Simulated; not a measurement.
Here is the system:

TaAg:
```xyz
4
Lattice="4.7089 0.0000 0.0000 0.0000 2.7507 0.0000 0.0000 0.0000 5.2201" Properties=species:S:1:pos:R:3 pbc="T T T"
Ag     1.1772     0.0000     4.4506
Ag     3.5317     0.0000     0.7694
Ta     1.1772     1.3753     1.8195
Ta     3.5317     1.3753     3.4005
```

This is the PBEsol-relaxed structure.

Q: All from plane-wave PAW PBEsol, unless another level is named. Predict the density of states at the Fermi level.

A: 0.47 states/eV per atom (mean over ±0.08 eV).

Q: Predict the formation energy from the elements (no fitted shifts).

A: 0.33 eV/atom.

Space group Pmma. The start of the workflow was typed in or built on a structure type; neither database checked (COD, Materials Project) lists it. Its standing as an ambient phase is unchecked. The cell was relaxed with PBEsol under the symmetry of its start; phonons show weakly imaginary modes. No spin polarisation was allowed. Its formation energy is positive at this level, so the cell may be metastable or incomplete. The references are the lowest solids computed at this level, not always the standard phases. Spin–orbit coupling is left out wherever it is not named.

Potentials: the earlier of the program's two PAW sets. The files were generated under PBE; for other functionals the program regenerates the frozen cores, and for LDA and PBEsol the local potential too.
